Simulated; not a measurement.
The relaxed structure here is a generated cell of TiSi2: the first start was made by placing the elements on the sites of a structure type, and the end was not matched to a known phase here, so it may be hypothetical. Known forms of TiSi2 include space group No. 63, 70.

One stationary structure of TiSi2. Computed with PBE (plane waves to 420 eV, PAW, scalar-relativistic).

```xyz
9
Lattice="6.1853 0.0000 0.0000 -3.0927 5.3566 0.0000 0.0000 0.0000 6.1355" Properties=species:S:1:pos:R:3 pbc="T T T"
Si    -0.7703     1.3342     2.0216
Si     2.3224     4.0225     2.0216
Si     1.5406     0.0000     2.0216
Si     4.6448     0.0000     4.1139
Si    -2.3224     4.0225     4.1139
Si     0.7703     1.3342     4.1139
Ti     0.0000     0.0000     0.0000
Ti     0.0000     3.5711     3.0678
Ti     3.0927     1.7855     3.0678
```

Question: Determine the symmetry and give the standard cell with its independent sites.

Answer: Space group P-31m (No. 162); a = 6.1853 Å, b = 6.1853 Å, c = 6.1355 Å, α = 90.00°, β = 90.00°, γ = 120.00°

```json
[
 {"atom": "Si", "site": "6k", "symmetry": "..m", "x": "0.2491", "y": "0.2491", "z": "0.6705"},
 {"atom": "Ti", "site": "1a", "symmetry": "-3.m", "x": "0.0000", "y": "0.0000", "z": "0.0000"},
 {"atom": "Ti", "site": "2d", "symmetry": "3.2", "x": "0.3333", "y": "0.6667", "z": "0.5000"}
]
```

Question: Give the shortest distances between elements (the closest pairs, up to four, under 3.6 Å).

Answer: Si–Ti 2.54 Å; Si–Si 2.60 Å; Ti–Ti 3.57 Å.

| Item | Result |
|---|---|
| Volume per atom | 22.59 Å³ |
| Density | 2.55 g/cm³ |
| Band gap | zero (metallic) |
| Density of states at the Fermi level | about 0.59 states/eV/atom (0.05 eV Fermi–Dirac broadening, 9×9×8 k-mesh) |

No spin polarisation in the result.

The run could not lower the symmetry of its start; a shaken copy of this end point relaxes with PBE to P-1 (No. 2), 0.55 eV/atom lower.
